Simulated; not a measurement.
MoS2 — 95Mo NMR of the central transition

Cell: an entry of the Crystallography Open Database (COD), its atoms then relaxed with PBE in this cell.

```cif
data_MoS2
_symmetry_space_group_name_H-M 'P6_3/mmc'
_symmetry_Int_Tables_number 194
_cell_length_a 3.1690
_cell_length_b 3.1690
_cell_length_c 12.3240
_cell_angle_alpha 90.000
_cell_angle_beta 90.000
_cell_angle_gamma 120.000
loop_
_atom_site_label
_atom_site_type_symbol
_atom_site_symmetry_multiplicity
_atom_site_Wyckoff_symbol
_atom_site_fract_x
_atom_site_fract_y
_atom_site_fract_z
Mo Mo 2 c 0.3333 0.6667 0.2500
S S 4 f 0.3333 0.6667 0.6233
```

One atom of each set is listed.

Method: Kohn–Sham DFT, PBE, plane waves and PAW, scalar-relativistic, collinear spin, 420 eV cutoff, Γ-centred 11×11×3 k-points, Fermi–Dirac smearing 0.02 eV. Start moments as typed (μB): 2 on each Mo, none on the rest.

95Mo has I = 5/2 and Q = -22.00 mb (Pyykkö 2018); at 9.4 T its Larmor frequency is ν₀ = 26.2 MHz (from the bare nuclear moment; shielding lowers the observed one by a per cent or two). Only the quadrupole interaction is simulated: positions count from each site's isotropic chemical shift, and J coupling is left out, as are shift anisotropy and dipolar coupling, which fast spinning averages.

(1) What does the 95Mo spectrum (fast magic-angle spinning) show for each site?

## Answers

(1) 

```tsv
site	first shell	C_Q (MHz)	η	P_Q (MHz)	δ_QIS (ppm)	breadth (kHz)
Mo	6 S at 2.41 Å	4.05	0.00	4.05	-144	8.06
```

δ_QIS = −(ν_Q²/30ν₀²)[I(I+1) − 3/4](1 + η²/3) × 10⁶ ppm with ν_Q = 3|C_Q|/[2I(2I−1)]; it falls as 1/B₀² in ppm, and the breadth as 1/B₀ in kHz.

An axis of threefold or higher order runs through Mo, so V_zz lies along it and η is zero.

Without spin–orbit coupling (the program notes it for Mo) the gradients can shift by some per cent, and by up to a factor of two, as the program warns. The start moments die out, and the run ends without spin.

Timing: the run behind this (6 atoms in its input) took 7 s of wall time on 4 threads of Intel Xeon 6975P-C (Granite Rapids), with a peak memory of 0.64 GiB. Launch command: `dft run input.yaml --threads 4 --pin off --max-ram 8192MiB --backend cpu --events-out ev --progress --plain --runs-dir out`. The host was shared, so the time is rough. The program was a development build.
